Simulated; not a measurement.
Each is relaxed and computed with an electronic-structure code at the r²SCAN level (PAW). Which is the only one with a gap?
A. EuBPd3, cubic perovskite
B. CsEuCl3, cubic perovskite
C. EuBRh3, cubic perovskite
D. GdBRh3, cubic perovskite

B, CsEuCl3, cubic perovskite. CsEuCl3: gap 1.12 eV (direct); EuBRh3: metal; EuBPd3: metal; GdBRh3: metal. The 4f shell is in the valence, and the state reached may lie above the lowest one. Spin orders computed, not proven ground states: CsEuCl3, cubic perovskite ferromagnetic; EuBRh3, cubic perovskite ferrimagnetic (small Rh moments opposed to Eu); EuBPd3, cubic perovskite ferromagnetic; GdBRh3, cubic perovskite ferrimagnetic (small Rh moments opposed to Gd). Standing as an ambient phase not checked: CsEuCl3, cubic perovskite; EuBRh3, cubic perovskite; EuBPd3, cubic perovskite; GdBRh3, cubic perovskite. All cells were relaxed under the symmetry of their starts (and spin orders); stability against distortions was not tested throughout. No Hubbard U is applied. Scalar-relativistic: spin–orbit coupling is off unless named, which matters more the heavier the elements.

Potentials: the later of the program's two PAW sets.
